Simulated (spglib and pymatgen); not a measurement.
Space group Pm-3m (No. 221); a = b = c = 4.203 Å, α = β = γ = 90.00°

```json
[
 {"atom": "La", "site": "1a", "symmetry": "m-3m", "x": "0.0000", "y": "0.0000", "z": "0.0000"},
 {"atom": "Pd", "site": "3c", "symmetry": "4/mm.m", "x": "0.0000", "y": "0.5000", "z": "0.5000"}
]
```

### Question
What layers does a cut along (001) meet, and what is the surface unit cell?

### Answer
Surface mesh 4.203 Å × 4.203 Å, angle 90.0°, area 17.66 Å². The stacking repeats (up to a lateral shift) every 4.203 Å. Layers (atoms within 0.1 Å grouped), per mesh:

```json
[
 {"layer": "1", "height (Å)": "0.00", "atoms": "La Pd", "gap to next (Å)": "2.10"},
 {"layer": "2", "height (Å)": "2.10", "atoms": "Pd2", "gap to next (Å)": "2.10"}
]
```

Structure: Materials Project mp-674, relaxed with DFT. By spglib and pymatgen, symprec 0.01 Å.
